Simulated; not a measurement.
Input file for the program:

Input:
```yaml
crystal:
  lattice:
    - [-1.745, 1.745, 1.745]
    - [1.745, -1.745, 1.745]
    - [1.745, 1.745, -1.745]
  atoms:
    - { symbol: Li, position: [0.0, 0.0, 0.0] }
kpoints:
  mp_grid: { grid: [13, 13, 13] }
hamiltonian:
  xc: r2scan
  pseudopotentials: { kind: paw }
scf:
  occupations: { method: gaussian, width: 0.1 }
relax:
  f_tol: 0.02
  max_steps: 150
  cell: {}
output: { eigenvalues: true }
```

Output (shortened):

```
Pseudopotential: Li, paw, valence charge 3
Functional definition: r2SCAN
Crystal: 1 atoms, lattice volume = 21.254 Å³
Basis set: ecut = 500 eV, 555 PW (Γ), exchange–correlation on 96×96×96 points (64 copies of the dense FFT grid, shifted against one another)
Bands: 6, of which v1, the nominal top of the filled ones, is band 2 counted from 1 (1 counted from 0)
Symmetry: 48 space group operations
Space group: Im-3m (ITA 229), of the structure as read, at distance tolerance 2.8e-5 Å
k-points: 84 of 2197
SCF iter   1: F=—  HF=-205.135530 eV  |F-HF|=—  |Δ(HF+E_count)|=         —  Δρ=2.21e-3  dr2=3.02e-4  dr2_τ=3.02e-4  ethr=1.77e-3  ⟨swp⟩=5.0  Hψ=4148  notcnv=0
preconditioner: auto → none
SCF iter   2: F=—  HF=-205.135422 eV  |F-HF|=—  |Δ(HF+E_count)|=   1.08e-4  Δρ=1.04e-3  dr2=7.63e-5  dr2_τ=6.70e-6  ethr=1.01e-5  ⟨swp⟩=2.0  Hψ=1650  notcnv=0  defer=30
SCF iter   3: F=—  HF=-205.135429 eV  |F-HF|=—  |Δ(HF+E_count)|=   7.31e-6  Δρ=5.19e-5  dr2=3.11e-7  dr2_τ=1.54e-7  ethr=2.54e-6  ⟨swp⟩=2.0  Hψ=602  notcnv=0  defer=30
iter 4 did not close the SCF: its close was put off for the readings that it lacked (scf_convergence_deferred on its scf_iter line)
SCF iter   4: F=-205.135432 eV  HF=-205.135432 eV  |F-HF|=2.89e-10  |Δ(HF+E_count)|=   2.71e-6  Δρ=1.22e-5  dr2=8.00e-9  dr2_τ=1.60e-9  ethr=1.04e-8  ⟨swp⟩=2.0  Hψ=604  notcnv=0  defer=30
iter 5 did not close the SCF: its close was put off for the readings that it lacked (scf_convergence_deferred on its scf_iter line)
SCF iter   5: F=-205.135432 eV  HF=-205.135432 eV  |F-HF|=1.53e-9  |Δ(HF+E_count)|=   3.18e-9  Δρ=1.57e-6  dr2=1.57e-10  dr2_τ=2.06e-11  ethr=2.67e-10  ⟨swp⟩=2.0  Hψ=605  notcnv=0  defer=30
SCF iter   6: F=-205.135432 eV  HF=-205.135432 eV  |F-HF|=9.72e-12  |Δ(HF+E_count)|=   1.36e-9  Δρ=2.86e-7  dr2=5.49e-12  dr2_τ=2.85e-13  ethr=5.23e-12  ⟨swp⟩=2.3  Hψ=1728  notcnv=0
SCF 1 converged in 6 iterations: F = -205.135432 eV  dr2 = 5.49e-12
relax step   1: F+E_penalty+E_count = -205.13543205 eV  Δ(F+E_penalty+E_count) = +0.000e0 eV  max|allowed force component| = 0.000e0 eV/Å  Δτ_max = 0.0000 Å  P = -0.168 GPa  Ω = 21.254 Å³  (6 SCF iters, dr2 threshold 1.00e-7 eV, accepted)
Crystal: 1 atoms, lattice volume = 21.134 Å³
iter 1 solved again at ethr=5.78e-9 eV; its pass at ethr=3.10e-3 eV (dr2=1.73e-7 eV) is discarded
SCF iter   1: F=—  HF=-205.135513 eV  |F-HF|=—  |Δ(HF+E_count)|=         —  Δρ=2.60e-5  dr2=1.77e-7  dr2_τ=2.57e-6  ethr=5.78e-9  ⟨swp⟩=2.0  Hψ=4982  notcnv=0
preconditioner: auto → none
SCF iter   2: F=-205.135534 eV  HF=-205.135534 eV  |F-HF|=8.54e-8  |Δ(HF+E_count)|=   2.05e-5  Δρ=1.43e-5  dr2=4.46e-8  dr2_τ=2.05e-9  ethr=2.34e-9  ⟨swp⟩=3.4  Hψ=3070  notcnv=0
SCF 2 converged in 2 iterations: F = -205.135534 eV  dr2 = 4.46e-8
relax step   2: F+E_penalty+E_count = -205.13553405 eV  Δ(F+E_penalty+E_count) = -1.020e-4 eV  max|allowed force component| = 0.000e0 eV/Å  Δτ_max = 0.0000 Å  P = -0.096 GPa  Ω = 21.134 Å³  energy of the carried Pulay correction = +2.997e-6 eV  (2 SCF iters, …
Crystal: 1 atoms, lattice volume = 20.977 Å³
iter 1 solved again at ethr=1.94e-8 eV; its pass at ethr=3.10e-3 eV (dr2=5.82e-7 eV) is discarded
SCF iter   1: F=—  HF=-205.135546 eV  |F-HF|=—  |Δ(HF+E_count)|=         —  Δρ=4.84e-5  dr2=5.90e-7  dr2_τ=4.49e-6  ethr=1.94e-8  ⟨swp⟩=2.1  Hψ=4985  notcnv=0
preconditioner: auto → none
SCF iter   2: F=—  HF=-205.135585 eV  |F-HF|=—  |Δ(HF+E_count)|=   3.94e-5  Δρ=2.64e-5  dr2=1.50e-7  dr2_τ=4.91e-9  ethr=1.94e-8  ⟨swp⟩=2.0  Hψ=637  notcnv=0
SCF iter   3: F=-205.135585 eV  HF=-205.135585 eV  |F-HF|=3.07e-8  |Δ(HF+E_count)|=   2.48e-7  Δρ=4.08e-6  dr2=1.04e-9  dr2_τ=2.07e-9  ethr=7.60e-10  ⟨swp⟩=2.0  Hψ=1513  notcnv=0
SCF 3 converged in 3 iterations: F = -205.135585 eV  dr2 = 1.04e-9
relax step   3: F+E_penalty+E_count = -205.13558531 eV  Δ(F+E_penalty+E_count) = -5.126e-5 eV  max|allowed force component| = 0.000e0 eV/Å  Δτ_max = 0.0000 Å  P =  0.000 GPa  Ω = 20.977 Å³  energy of the carried Pulay correction = +6.942e-6 eV  (3 SCF iters, …
Crystal: 1 atoms, lattice volume = 20.977 Å³
iter 1 solved again at ethr=6.00e-10 eV; its pass at ethr=3.10e-3 eV (dr2=1.80e-8 eV) is discarded
SCF iter   1: F=—  HF=-205.135578 eV  |F-HF|=—  |Δ(HF+E_count)|=         —  Δρ=3.91e-6  dr2=8.51e-10  dr2_τ=6.23e-10  ethr=6.00e-10  ⟨swp⟩=3.0  Hψ=5723  notcnv=0
preconditioner: auto → none
SCF iter   2: F=—  HF=-205.135578 eV  |F-HF|=—  |Δ(HF+E_count)|=   1.40e-8  Δρ=1.60e-6  dr2=1.73e-10  dr2_τ=1.12e-11  ethr=2.84e-11  ⟨swp⟩=2.0  Hψ=636  notcnv=0
SCF iter   3: F=-205.135578 eV  HF=-205.135578 eV  |F-HF|=4.18e-12  |Δ(HF+E_count)|=  1.34e-10  Δρ=1.70e-7  dr2=3.38e-12  dr2_τ=2.36e-13  ethr=1.00e-12  ⟨swp⟩=2.6  Hψ=1611  notcnv=0
SCF 4 converged in 3 iterations: F = -205.135578 eV  dr2 = 3.38e-12
relax step   4: F+E_penalty+E_count = -205.13557805 eV  Δ(F+E_penalty+E_count) = +7.266e-6 eV  max|allowed force component| = 0.000e0 eV/Å  Δτ_max = 0.0000 Å  P = +0.000 GPa  Ω = 20.977 Å³  stress off target by 2.90e-4 GPa  SCF on the basis re-selected at …
basis re-selected at this cell: Δ(F+E_penalty+E_count) = +7.266e-6 eV, ΔP = +0.000 GPa vs the last step
SCF converged after 3 iterations
Stability not checked: this state was not tested for a lower state beside it, because too few of the mixer's solves of this state at the end of the SCF gave a …
Free energy (F): -205.135578 eV
Harris-Foulkes:  -205.135578 eV  (|F-HF|=4.18e-12)
Internal energy: -205.133524 eV  (E = F + TS)
E sigma→0 (E₀):  -205.134551 eV
Entropy (-TS):   -0.002054 eV (-2.054 meV/atom)
Fermi energy:    1.025973 eV
--- Per-component energies (eV) ---
  E_band       = -94.892215
  E_kinetic    = 21.127580
  E_local      = -133.298818  (includes V_loc(G=0)·N_el)
  E_nonlocal   = -33.327288
  E_hartree    = 39.637914
  E_xc         = -9.590131
  E_vxc        = -13.663757  (∫ρ·V_xc dr)
  E_paw        = -21.817023  (= ΣΔE_a)
  E_vpaw       = -15.833160  (= ΣTr[D̂ρ^β])
  E_aug_tail   = -0.000099  (compensation charges beyond the density's cutoff)
  E_vtau       = 0.827504  (kinetic-family band-sum trace: ∫τ·v_τ [+ j·A + Jᵃ·Aᵃ] dr)
  E_ewald      = -67.865658
  E_smearing   = -0.002054  (= −TS)
  E_closure    = 0.000000  (closes the sum)
  Σ components = -205.135578   (vs F -205.135578, Δ=0.00e0)
  [band-id]    e_kinetic+e_local+e_nonlocal+2·e_hartree+e_vxc+e_vpaw+e_augmentation_tail+e_vtau = -94.892210   (vs E_band -94.892215, Δ=4.50e-6)
--- Forces (eV/Å), atoms counted from 1 ---
  atom   1  Li     0.00000000     0.00000000     0.00000000
  max |Σ_I F_I| component: 0.0 eV/Å
--- Stress (GPa, compression-positive) ---
        0.000290       0.000000       0.000000
        0.000000       0.000290       0.000000
        0.000000       0.000000       0.000290
  P = ⅓ Tr σ = 0.0003 GPa (0.003 kbar)
--- Band table (eV; the first three rows and the last of 84) ---
  k-point 0: bands = ["-47.1903", "-2.9166", "16.8048", "16.8048", "16.8048", "21.1417"]
  k-point 1: bands = ["-47.1893", "-2.7943", "15.8854", "16.1693", "16.5728", "19.7600"]
  k-point 2: bands = ["-47.1865", "-2.4273", "13.5207", "15.0163", "15.9495", "18.3297"]
  k-point 83: bands = ["-47.1606", "6.0492", "7.0090", "7.0090", "9.0995", "10.0039"]
--- Relaxed structure (3 steps of the walk, 3 accepted, 1 SCFs on fresh bases) ---
  F+E_penalty+E_count = -205.13557805 eV   max|allowed force component| = 0.000e0 eV/Å   (the final SCF, on the basis selected at the relaxed cell)
  cell:  # Å, volume = 20.9770 Å³
    - [-1.7373774144178329, 1.7373774144178329, 1.7373774144178329]
    - [1.7373774144178329, -1.7373774144178329, 1.7373774144178329]
    - [1.7373774144178329, 1.7373774144178329, -1.7373774144178329]
  atoms:
    - { symbol: Li, position: [0.0, 0.0, 0.0] }
```

Cost: about 7 core-seconds (a rough figure) on shared cores.

Symmetry was held in the r²SCAN relaxation.

Potentials: the later of the program's two PAW sets.

The program is a plane-wave DFT code.
